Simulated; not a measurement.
Mo:
```xyz
2
Lattice="3.0847 0.0000 0.0000 -1.5424 2.6715 0.0000 0.0000 0.0000 30.0000" Properties=species:S:1:pos:R:3 pbc="T T F"
Mo     0.0000     1.7810    14.1963
Mo     1.5424     0.8905    15.8037
```
The layer is periodic in x and y and isolated along z.

In-plane strain on the r²SCAN+D4-relaxed layer, atoms relaxed; r²SCAN+D4 (plane waves, PAW). Strained cells keep their symmetry and size, so the height between the two Mo planes can relax, but rippling of the layer over longer distances under compression is not allowed; words on stability below refer to the unstrained layer.

| strain x / y (%) | ΔE (meV/atom) | tension xx (N/m) | tension yy (N/m) | thickness (Å) | work function (eV) |
|---|---|---|---|---|---|
| -4 / -4 | … | … | … | … | … |
| -2 / -2 | 13.9 | -2.83 | -2.83 | 1.65 | 4.04 |
| -1 / 0 | 1.4 | -1.08 | -0.25 | 1.62 | 4.00 |
| 0 / 0 | 0.0 | -0.01 | -0.01 | 1.61 | 3.98 |
| 1 / 0 | 1.3 | 0.99 | 0.27 | 1.60 | 3.97 |
| 2 / 2 | … | … | … | … | … |
| 4 / 4 | 51.7 | 4.72 | 4.72 | 1.54 | 3.84 |

**Question.** Fill in the missing entries.

**Answer.** 
- 2 / 2, ΔE (meV/atom): 13.1
- 2 / 2, tension xx (N/m): 2.49
- 2 / 2, tension yy (N/m): 2.49
- 2 / 2, thickness (Å): 1.57
- 2 / 2, work function (eV): 3.91
- -4 / -4, ΔE (meV/atom): 55.9
- -4 / -4, tension xx (N/m): -7.16
- -4 / -4, tension yy (N/m): -7.16
- -4 / -4, thickness (Å): 1.71
- -4 / -4, work function (eV): 4.11

Space group P-3m1 (buckled honeycomb). The layer was typed in or built on a layer type; whether it exists free-standing was not checked. The cell was relaxed with r²SCAN+D4 under the symmetry of its start; its stability against distortions is not shown here. The workflow began spin-polarised and lost its moments. The pairwise dispersion correction was not fitted to metals.

Potentials: the later of the program's two PAW sets.
